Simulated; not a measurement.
Given:

AlAs:
```
AlAs
1.0
    4.00571     0.00000     0.00000
   -2.00285     3.46904     0.00000
    0.00000     0.00000     6.58785
Al As
2 2
Cartesian
  2.00285   1.15635   6.58635
  0.00000   2.31270   3.29243
  2.00285   1.15635   4.12022
  0.00000   2.31270   0.82630
```

This is the r²SCAN-relaxed structure. x, y and z are the axes in which the lattice vectors are written.

Problem. All from r²SCAN in a plane-wave PAW code, unless another level is named. Predict the Young's modulus.

Solution. 110 GPa.

Problem. Next, the elastic constants (relaxed ions, GPa)?

Solution. C11 = 140, C12 = 50.9, C13 = 34.8, C33 = 161, C44 = 35.8.

Space group P6_3mc (wurtzite). The cell is a constructed one: a structure type filled with these elements; the Crystallography Open Database copy checked does not list it. It is not the phase usual at ambient conditions (space group No. 216). The cell was relaxed with r²SCAN under the symmetry of its start; its stability against distortions is not shown here.

Potentials: the later of the program's two PAW sets.
